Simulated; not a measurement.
According to r²SCAN in a plane-wave PAW code, HfSO in the cubic phase (P2_13; Hf on 4a, S on 4a, O on 4a) relaxes to a = 5.681 Å. O has 3 nearest neighbours from 2.08 Å (trigonal planar). Against the elements it lies at -269 kJ/mol of atoms, with no fitted shifts.

The Kohn–Sham gap is 3.29 eV (indirect). The valence maximum lies at Γ and the conduction minimum on the Γ–R line, 80 % of the way from Γ (8 equivalent valleys). HSE06 on the same cell gives 4.01 eV. Gap from r²SCAN with spin–orbit coupling: 3.18 eV. The electron mass is 0.88, 0.97, 0.97 mₑ (principal values).

An equation-of-state fit gives a bulk modulus of 151 GPa. Bader charges are Hf +2.52, S -1.20, O -1.33 e.

The first step of the workflow began from a Materials Project structure, measured or hypothetical; the Crystallography Open Database copy checked does not list it. Its standing as an ambient phase is unchecked. Symmetry was held in the r²SCAN relaxation; its stability against distortions is not shown here. The run is not spin-polarised. The references are the lowest solids computed at this level, not always the standard phases (solids in place of the gases). Scalar-relativistic: spin–orbit coupling is off unless named, which matters more the heavier the elements.

Potentials: the earlier of the program's two PAW sets. The files were generated under PBE; for other functionals the program regenerates the frozen cores, and for LDA and PBEsol the local potential too.
